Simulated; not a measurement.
Crystals of one structure type (CsCl type) and one family of elements, relaxed and computed with DFT-r²SCAN with PAW potentials; HSE06 gaps on those cells.

```
crystal  gap (eV)  HSE06 gap (eV)
-------  --------  --------------
CsI          4.51            4.79
CsBr         5.19            5.60
RbCl         5.76            6.32
CsCl         5.91               ?
```

Q: Fit a straight line to E_g(HSE06) against E_g and predict the withheld value.

A: Least squares on the 3 shown rows: E_g(HSE06) = 1.223 × E_g + (-0.733), with a scatter of 0.01. For CsCl this gives 6.49. The run itself gave 6.53, close to the line. CsCl lies beyond the range of the fitted gaps, and the scatter of three points about a two-parameter line says little about the error of such an extrapolation.

Not the usual ambient phase: RbCl, CsCl type. All cells were relaxed under the symmetry of their starts (and spin orders); stability against distortions was not tested throughout. Scalar-relativistic: spin–orbit coupling is off unless named, which matters more the heavier the elements.

Potentials: the later of the program's two PAW sets.
